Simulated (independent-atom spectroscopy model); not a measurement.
Calculated for a thin film: kinematic factor at the mean atomic weight, Rutherford cross section in the laboratory frame with L'Ecuyer screening, area = atoms × cross section. Energy loss, isotope splitting and nuclear resonances are left out, resolution is ideal, and atoms about as light as the ion give no peak. Conditions: 2 MeV ⁴He ions, scattering angle 160°.

Problem. Which composition gives this spectrum?

```tsv
energy (keV)	relative intensity
1536	11.2
1747	73.7
1818	100.0
```

In this model the signal per atom, relative to the largest, is 0.168 for the peak at 1536, 0.553 for the peak at 1747, 1.00 for the peak at 1818.

A. Dy₃In₄Co₂
B. DyInCo₄
C. Dy₂In₈Co
D. DyIn₅Co

Solution. A. Assignments: 1536 Co, 1747 In, 1818 Dy. Intensity over signal per atom gives Co 11.2/0.168 ≈ 67, In 73.7/0.553 ≈ 130, Dy 100.0/1.00 ≈ 100, in the ratio 2 : 4 : 3.
